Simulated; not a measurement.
## Frozen normal mode in Cs2RbTlF6

Method: DFT PBE, scalar-relativistic, plane waves, PAW. Settings: plane waves to 420 eV, k-mesh 4×4×4 (Γ-centred), Gaussian smearing 0.05 eV. Spin–orbit coupling is left out, which can shift energies with elements as heavy as these. No spin polarisation. Energies are free energies at this smearing, counted from the undisturbed cell; pressure is positive in compression.

The undisturbed cell (relaxed at this level; it needn't be the usual structure):

```yaml
crystal:
  lattice:
    - [0.00000, 4.89502, 4.89502]
    - [4.89502, 0.00000, 4.89502]
    - [4.89502, 4.89502, 0.00000]
  atoms:
    - { symbol: Cs, position: [0.25000, 0.25000, 0.25000] }
    - { symbol: Cs, position: [0.75000, 0.75000, 0.75000] }
    - { symbol: Rb, position: [0.50000, 0.50000, 0.50000] }
    - { symbol: Tl, position: [0.00000, 0.00000, 0.00000] }
    - { symbol: F, position: [0.22482, 0.77518, 0.77518] }
    - { symbol: F, position: [0.22482, 0.77518, 0.22482] }
    - { symbol: F, position: [0.77518, 0.22482, 0.77518] }
    - { symbol: F, position: [0.77518, 0.77518, 0.22482] }
    - { symbol: F, position: [0.22482, 0.22482, 0.77518] }
    - { symbol: F, position: [0.77518, 0.22482, 0.22482] }
```

A zone-centre mode of this cell is frozen in: each atom moves by x times its row below, so x is the largest displacement.
```
atom ux uy uz
 Cs1   0.000   0.000  0.000
 Cs2   0.000   0.000  0.000
 Rb3   0.000   0.000  0.000
 Tl4   0.000   0.000  0.000
  F5   0.000  -1.000  0.000
  F6  -1.000   0.000  0.000
  F7   1.000   0.000  0.000
  F8   0.000   0.000  0.000
  F9   0.000   0.000  0.000
 F10   0.000   1.000  0.000
```

```
  x (Å)  ΔE (meV/cell) force along the mode (eV/Å)
-0.2600          -32.5                        -0.19
-0.1300           -9.6                        -0.14
 0.0000            0.0                         0.00
 0.0325           -0.6                         0.04
 0.0650           -2.5                         0.08
 0.0975           -5.5                         0.11
 0.1625          -14.6                         0.16
 0.1950          -20.2                         0.18
 0.2275          -26.3                         0.19
```

By symmetry 0.2600 repeats -0.2600, -0.1950 repeats 0.1950, 0.1300 repeats -0.1300, -0.0650 repeats 0.0650 in energy, with the opposite slope along the path. All sampled points lie below the start, which is a maximum along this line.

Cost: 9 runs of about 1.8 core-minutes in all, on Arm Neoverse V1 (shared hosts).